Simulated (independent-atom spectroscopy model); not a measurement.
Calculated: angle-resolved photoelectron peak ratio of a uniform film on a substrate, with effective attenuation lengths from TPP-2M inelastic mean free paths (nominal band gaps) corrected for elastic scattering by the single-scattering albedo, Dirac-Hartree-Slater cross sections, magic-angle geometry in the dipole approximation. Angles are from the surface normal. Film ZrN (6.25 g/cm³) on GaN (6.15 g/cm³), photon energy 1253.6 eV, peaks Zr 3p3/2 (film) and Ga 3p3/2 (substrate).

Attenuation lengths: 1.44 nm for the film peak in the film, 1.74 nm for the substrate peak in the film and 1.76 nm in the substrate.

Question: The model is R = R∞·[1 − exp(−d/(L_f cos θ))]/exp(−d/(L_s cos θ)), with L_f and L_s the lengths of the film and substrate peaks in the film, and R∞ = 1.527 the ratio of the two bulk signals. How thick is the film?

| emission angle (°) | film/substrate ratio |
| --- | --- |
| 0 | 0.516 |
| 10 | 0.525 |
| 20 | 0.553 |
| 30 | 0.606 |
| 40 | 0.697 |
| 45 | 0.764 |
| 50 | 0.854 |
| 55 | 0.977 |

Answer: d = 0.44 nm. At normal emission 1 − exp(−d/L_f) = 0.263 and exp(−d/L_s) = 0.777, which gives R ≈ 0.516.
